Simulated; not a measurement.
## Data sheet: NaYS$_{2}$ (DFT)

NaYS$_{2}$:
```xyz
4
Lattice="1.9878 1.1476 6.6195 -1.9878 1.1476 6.6195 0.0000 -2.2953 6.6195" Properties=species:S:1:pos:R:3 pbc="T T T"
Na     0.0000     0.0000     0.0000
Y      0.0000     0.0000     9.9292
S      0.0000     0.0000     4.8221
S      0.0000     0.0000    15.0364
```

Space group R-3m (No. 166); conventional cell a = b = 3.976 Å, c = 19.858 Å, α = β = 90.00°, γ = 120.00°.

Method: DFT-r²SCAN with PAW potentials. Geometry: relaxed at this level of theory. Other levels are named where they apply.

**Cell and energy**

- Volume per atom: 22.65 Å³
- Density: 3.23 g/cm³
- Formation energy from the elements (no fitted shifts): -2.16 eV/atom

**Electronic structure**

- Band gap: 2.71 eV (indirect)
- Valence-band maximum: at Γ
- Conduction-band minimum: at F (3 equivalent valleys)
- Smallest direct gap on the standard path: 3.54 eV
- Electron effective mass: 0.35, 0.50, 1.8 mₑ (principal values)
- Electron effective mass with spin–orbit coupling: 0.35, 0.50, 1.8 mₑ (principal values)
- Hole effective mass, band 1 of 2 at the edge: 1.0 along x, 3.1 along z (mₑ)
- Hole effective mass, band 2 of 2 at the edge: 0.27 along x, 3.1 along z (mₑ)
- Hole effective mass with spin–orbit coupling: 0.42, 0.42, 3.1 mₑ (principal values)
- HSE06 gap on the r²SCAN cell: 3.27 eV
- Gap with spin–orbit coupling: 2.67 eV

**Mechanics**

- Bulk modulus (Birch–Murnaghan fit) = 47.9 GPa
- Pressure derivative B′ = 4.6
- Elastic constants (relaxed ions, GPa) = C11 = 115, C12 = 29.2, C13 = 24.1, C14 = 4.2, C33 = 71.3, C44 = 27.4
- Mechanical stability = stable (all eigenvalues of C positive)
- Hill bulk and shear moduli = 49.2 and 33.3 GPa
- Young's modulus = 81.6 GPa
- Poisson's ratio = 0.22
- Debye temperature from the elastic constants = 374 K

**Charges**

- Bader charges: Na +0.87, Y +2.04, S -1.45 e

The workflow started from a Materials Project entry (that database holds measured and hypothetical structures alike); the Crystallography Open Database files this formula in space group No. 166, but the cells were not matched. Whether it is the stable phase at ambient conditions was not checked. The cell was relaxed with r²SCAN under the symmetry of its start; whether a distortion lowers the energy is not shown. The run is not spin-polarised. The references are the lowest solids computed at this level, not always the standard phases. Spin–orbit coupling is left out wherever it is not named.

Potentials: the later of the program's two PAW sets.
